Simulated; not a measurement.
Al2O3:
```cif
data_Al12O18
_chemical_formula_sum 'Al12 O18'
_space_group_name_H-M_alt 'R-3c :H'
_space_group_IT_number 167
_space_group_name_Hall '-R 3 2"c'
_cell_length_a 4.75768
_cell_length_b 4.75768
_cell_length_c 12.99226
_cell_angle_alpha 90.000
_cell_angle_beta 90.000
_cell_angle_gamma 120.000
loop_
_atom_site_label
_atom_site_type_symbol
_atom_site_symmetry_multiplicity
_atom_site_Wyckoff_symbol
_atom_site_fract_x
_atom_site_fract_y
_atom_site_fract_z
_atom_site_occupancy
Al1 Al 12 c 0.00000 0.00000 0.14816 1
O1 O 18 e 0.30632 0.30632 0.75000 1
```
(The calculation used a cell of 10 atoms; values per cell refer to that cell.)

Relaxed at zero pressure with DFT-r²SCAN with PAW potentials.

Q: The volume is raised by 6 % and shape and atoms relax at that volume. What pressure results, and how do the axes share the change?

A: -13.3 GPa; a 1.9 %, b 1.9 %, c 2.1 %; the energy rises by 22 meV/atom.

Q: The gap sampled on the k-mesh is 7.15 eV before. And after?

A: 6.42 eV.

Q: Give the new structure.

A: 
Space group R-3c, hexagonal axes (No. 167); a = 4.848 Å, b = 4.848 Å, c = 13.264 Å, α = 90.00°, β = 90.00°, γ = 120.00°

```json
[
 {"atom": "Al", "site": "12c", "symmetry": "3.", "x": "0.0000", "y": "0.0000", "z": "0.1480"},
 {"atom": "O", "site": "18e", "symmetry": ".2", "x": "0.3058", "y": "0.3058", "z": "0.2500"}
]
```

The phase is kept; no other phase was compared at this pressure.

The cell was relaxed with r²SCAN under the symmetry of its start; phonons on a q-mesh, run only for the zero-pressure cell, show no instability there.

Potentials: the earlier of the program's two PAW sets. The files were generated under PBE; for other functionals the program regenerates the frozen cores, and for LDA and PBEsol the local potential too.
